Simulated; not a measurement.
Consider the following.

BaTiO3:
Space group Amm2 (No. 38); a = 3.950 Å, b = 5.658 Å, c = 5.679 Å, α = β = γ = 90.00°

```json
[
 {"atom": "Ba", "site": "2a", "symmetry": "mm2", "x": "0.0000", "y": "0.0000", "z": "0.9962"},
 {"atom": "Ti", "site": "2b", "symmetry": "mm2", "x": "0.5000", "y": "0.5000", "z": "0.9835"},
 {"atom": "O", "site": "4e", "symmetry": "m..", "x": "0.5000", "y": "0.2455", "z": "0.2642"},
 {"atom": "O", "site": "2a", "symmetry": "mm2", "x": "0.0000", "y": "0.0000", "z": "0.5120"}
]
```
(The calculation used a cell of 5 atoms; values per cell refer to that cell.)

This is the PBEsol-relaxed structure.

### Question
All from the unnamed program at the PBEsol level (PAW), unless another level is named. Estimate the formation energy from the elements (no fitted shifts).

### Answer
-3180 meV/atom.

### Question
What about the electron effective mass?

### Answer
0.47, 0.76, 1.1 mₑ (principal values).

### Question
What about the gap with spin–orbit coupling?

### Answer
2.15 eV.

### Question
Give the smallest direct gap on the standard path.

### Answer
2.46 eV.

### Question
Predict the conduction-band minimum.

### Answer
at Γ.

This is a known low-temperature phase of the composition, computed here at zero pressure and temperature. Symmetry was held in the PBEsol relaxation; its stability against distortions is not shown here. The run is not spin-polarised. The references are the lowest solids computed at this level, not always the standard phases (solids in place of the gases). Scalar-relativistic: spin–orbit coupling is off unless named, which matters more the heavier the elements.

Potentials: the earlier of the program's two PAW sets. The files were generated under PBE; for other functionals the program regenerates the frozen cores, and for LDA and PBEsol the local potential too.
